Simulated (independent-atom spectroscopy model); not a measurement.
Simulated survey. Each area is atoms × Dirac-Hartree-Slater cross section × dipole angular factor (unpolarised light) × TPP-2M mean free path, with flat transmission and tabulated elemental binding energies, so there are no chemical shifts. The TPP-2M gap parameter is set to 0, which shortens the paths if the solid is an insulator. At this photon energy non-dipole terms are ignored and TPP-2M is extrapolated. Listed are full shells bound by more than 14 eV, with kinetic energy above 150 eV and area above 1 % of the strongest (a doublet is listed only if both partners pass the cuts on binding and kinetic energy, and then whole if its stronger partner passes 1 %); Auger lines and the 2s levels of N, O and F are left out, and shallow levels are bands in real solids. Conditions: photon energy 9251.7 eV, 54.7° between source and analyser; density 8.845 g/cm³.

Task: Which composition gives this spectrum?

```
binding energy (eV)  relative intensity
               20.0                 2.7
               23.8                 1.4
               26.9                 1.1
               36.0                 1.4
               92.6                 3.0
              119.0                 1.8
              142.6                 7.9
              157.0                 1.3
              159.3                 1.7
              162.3                 1.1
              271.0                11.6
              286.0                 6.9
              378.6                 7.6
              440.1                10.7
              464.0                 8.3
              532.0                 1.8
              678.8                14.9
              805.2                 8.6
              939.0                 7.2
             1189.6                21.1
             1221.9                15.7
             1544.0                47.2
             1688.0                27.4
             1881.0                26.6
             2580.0                41.2
             2688.0                31.3
             3177.0                46.9
             3696.0                24.4
             3999.0                17.1
             7243.0               100.0
             7930.0                43.2
             8376.0                19.9
```

In this model the signal per atom, relative to the largest, is 1.00 for the peak at 7243.0, 0.938 for the peak at 3177.0, 0.0179 for the peak at 532.0.

A. Gd₂BiO₂
B. Gd₃Bi₂O₈
C. GdBi₄O₈
D. Gd₃BiO₃

Result: A. Assignments: 20.0 Gd 5p, 23.8 Bi 5d5/2, 26.9 Bi 5d3/2, 36.0 Gd 5s, 92.6 Bi 5p3/2, 119.0 Bi 5p1/2, 142.6 Gd 4d, 157.0 Bi 4f7/2, 159.3 Bi 5s, 162.3 Bi 4f5/2, 271.0 Gd 4p3/2, 286.0 Gd 4p1/2, 378.6 Gd 4s, 440.1 Bi 4d5/2, 464.0 Bi 4d3/2, 532.0 O 1s, 678.8 Bi 4p3/2, 805.2 Bi 4p1/2, 939.0 Bi 4s, 1189.6 Gd 3d5/2, 1221.9 Gd 3d3/2, 1544.0 Gd 3p3/2, 1688.0 Gd 3p1/2, 1881.0 Gd 3s, 2580.0 Bi 3d5/2, 2688.0 Bi 3d3/2, 3177.0 Bi 3p3/2, 3696.0 Bi 3p1/2, 3999.0 Bi 3s, 7243.0 Gd 2p3/2, 7930.0 Gd 2p1/2, 8376.0 Gd 2s. Intensity over signal per atom gives Gd 100.0/1.00 ≈ 100, Bi 46.9/0.938 ≈ 50, O 1.8/0.0179 ≈ 100, in the ratio 2 : 1 : 2.
